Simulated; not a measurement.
A starting guess for Mg:

```
CELL_PARAMETERS angstrom
      3.21000     0.00000     0.00000
     -1.60500     2.77994     0.00000
      0.00000     0.00000     5.21304
ATOMIC_POSITIONS crystal
  Mg 0.33333 0.66667 0.75000
  Mg 0.66667 0.33333 0.25000
```

Problem. What pressure does plane-wave PAW PBE+D3(BJ) find here?

Solution. -2.4 GPa.

Problem. Cell and atoms are relaxed under the start's symmetry. What changes?

Solution. The volume shrinks by 6.7 % and the energy changes by -13 meV/atom; space group P6_3/mmc. Structure at the end of this first relaxation, on a 12×12×7 k-mesh:
```
CELL_PARAMETERS angstrom
      3.15223     0.00000     0.00000
     -1.57611     2.72991     0.00000
      0.00000     0.00000     5.04184
ATOMIC_POSITIONS crystal
  Mg 0.33333 0.66667 0.75000
  Mg 0.66667 0.33333 0.25000
```

The cell was relaxed with PBE+D3(BJ) under the symmetry of its start. The pairwise dispersion correction was not fitted to metals.

Potentials: the earlier of the program's two PAW sets.
